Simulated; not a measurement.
GaSeS2: balancing the decomposition

Computed with an electronic-structure code, DFT PBE, scalar-relativistic, plane waves, PAW. All cells share a 420 eV cutoff and Γ-centred k meshes spaced at most about 0.3 Å⁻¹ (about 0.25 or finer for metals, 2π included). No spin polarisation.

The zero of energy is the elements' standard structures at the same level; no fitted shifts are applied.

Temperature and zero-point effects are left out. In GaSeS2 P4/mmm an odd number of electrons in the primitive cell allows no gap without spin; a larger cell or a magnetic state could open one. The reference forms of S and Se are held partly by dispersion forces, which this level lacks.

A trial structure of GaSeS2 (reached from: AgSbTe2 type (P4/mmm); relaxed: space group P4/mmm (No. 123), a = 3.814 Å, c = 5.300 Å) has a formation energy of 0.008 eV/atom. At its composition the lowest mixture among the elements and 6 reference phases computed alike (others may be missing) consists of these:

| phase | source | ΔE_f (eV/atom) |
| --- | --- | --- |
| Se (solid) | element | 0.000 |
| S (solid) | element | -0.001 |
| Ga2S3 (Cc) | COD | -0.671 |

The lowest database cell of S (-0.001) lies slightly below the reference, hence the non-zero entry.

Question: Write the balanced decomposition and find its energy per atom, per formula unit and per mole of formula units.

Answer: Balancing Ga, Se and S gives 2 GaSeS2 → 2 Se + S + Ga2S3. The left side holds 8 atoms, and the products take 2/8 (Se), 1/8 (S) and 5/8 (Ga2S3) of them. The mixture therefore lies at 2/8 × (0.000) + 1/8 × (-0.001) + 5/8 × (-0.671) = -0.420 eV/atom. The reaction energy is -0.420 − (0.008) = -0.428 eV/atom. Times 4 atoms that is -1.712 eV per GaSeS2, and times 96.485 it is -165 kJ per mole of GaSeS2. Decomposition is downhill, so the trial structure is unstable against this mixture.
